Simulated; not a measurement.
CaPd₂ in a hypothetical tetragonal cell (the known compound is a cubic Laves phase):
```xyz
3
Lattice="-1.8720 1.8720 4.5325 1.8720 -1.8720 4.5325 1.8720 1.8720 -4.5325" Properties=species:S:1:pos:R:3 pbc="T T T"
Pd     0.0000     1.8720     2.2662
Pd     1.8720     0.0000     2.2662
Ca     0.0000     0.0000     0.0000
```

Relaxed with PBEsol. Special points in fractions of this cell's reciprocal vectors: Γ (0.000, 0.000, 0.000); X (0.000, 0.000, 0.500); P (0.250, 0.250, 0.250); N (0.000, 0.500, 0.000); M (0.500, 0.500, -0.500); S (0.293, 0.707, -0.293); S0 (-0.293, 0.293, 0.293); R (-0.085, 0.085, 0.500); G (0.500, 0.500, -0.085).

**Question.** List the band energies nearest the Fermi level at these points for the unnamed program at the PBEsol level (PAW).

**Answer.** In eV from the Fermi level; about four levels below and three above (degenerate sets whole), none deeper than 8.9 eV; points with the same levels are listed once.

| k | below | above |
|---|---|---|
| Γ | -1.30 -1.08 -1.08 -0.08 | 0.98 1.98 2.64 |
| X | -1.50 -0.81 -0.76 -0.12 | 1.80 2.63 3.21 |
| P | -1.50 -1.50 -0.80 -0.76 | 0.52 0.85 2.79 2.79 |
| N | -2.05 -1.95 -1.02 -0.63 | 1.74 3.77 4.18 |
| M | -2.00 -0.99 -0.99 -0.07 | 0.98 3.43 4.17 |
| S | -1.78 -1.76 -1.00 -0.16 | 0.93 4.30 4.44 |
| R | -1.97 -1.47 -1.00 -0.82 | 0.36 0.62 2.63 |

Space group I4/mmm. The workflow started from an entry of the Crystallography Open Database (COD). Ca and Pd sit on the sites of the ThCr₂Si₂ type, whose third element is missing, so these are not the bands of real CaPd₂. Symmetry was held in the PBEsol relaxation; its stability against distortions is not shown here. No spin polarisation was allowed. The volume moved by -23 % from the start of the relaxation. So large a fall fits a filed cell that lacks atoms. Spin–orbit coupling is left out wherever it is not named.

Potentials: the later of the program's two PAW sets.
